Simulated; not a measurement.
NdSb:
```
CELL_PARAMETERS angstrom
      0.00000     3.21138     3.21138
      3.21138     0.00000     3.21138
      3.21138     3.21138     0.00000
ATOMIC_POSITIONS crystal
  Sb 0.50000 0.50000 0.50000
  Nd 0.00000 0.00000 0.00000
```
Starting moments (μB, in the order of the atoms Sb Nd): -0.2 3.1.

Relaxed with r²SCAN. Special points in fractions of this cell's reciprocal vectors: Γ (0.000, 0.000, 0.000); X (0.500, 0.000, 0.500); U (0.625, 0.250, 0.625); K (0.375, 0.375, 0.750); L (0.500, 0.500, 0.500); W (0.500, 0.250, 0.750).

Task: List the band energies nearest the Fermi level at these points for r²SCAN (plane waves, PAW).

Result: In eV from the Fermi level; about four levels below and three above (degenerate sets whole), none deeper than 8.9 eV; points with the same levels are listed once.

```csv
k,below,above
Γ ↑,-1.99 -1.99 -1.99 -0.46 -0.46 -0.46,1.05 1.45 1.45 1.45
X ↑,-2.04 -0.48 -0.48 -0.05,0.23 0.64 0.64
U ↑,-2.04 -1.92 -1.80 -1.02,0.21 0.22 0.31
L ↑,-2.05 -2.05 -1.98 -1.72 -1.72,0.22 0.25 0.25
W ↑,-2.09 -2.09 -1.70 -1.70 -1.54,0.21 0.21 0.27
Γ ↓,–,0.12 0.12 0.12
X ↓,-8.80 -1.97 -0.48 -0.48,0.21 1.73 1.79
U ↓,-8.55 -2.05 -1.85 -1.12,1.39 1.70 1.79
L ↓,-8.18 -3.50 -1.67 -1.67,1.56 1.77 1.77
W ↓,-8.53 -1.90 -1.67 -1.67,1.65 1.65 1.79 1.79
```

Space group Fm-3m (rock salt). The workflow started from an entry of the Crystallography Open Database (COD). Its standing as an ambient phase is unchecked. The r²SCAN relaxation kept the symmetry of its start; its stability against distortions is not shown here. Spin order of the final state: ferromagnetic, the only order run, not a proven ground state. The cell computed holds one magnetic atom, so no antiferromagnetic order was within reach. Caveat: open 4f shells can settle in a state that is not the lowest. Other orbital occupations within this spin state were not tried. No Hubbard U is applied. Spin–orbit coupling is left out wherever it is not named.

Potentials: the later of the program's two PAW sets.
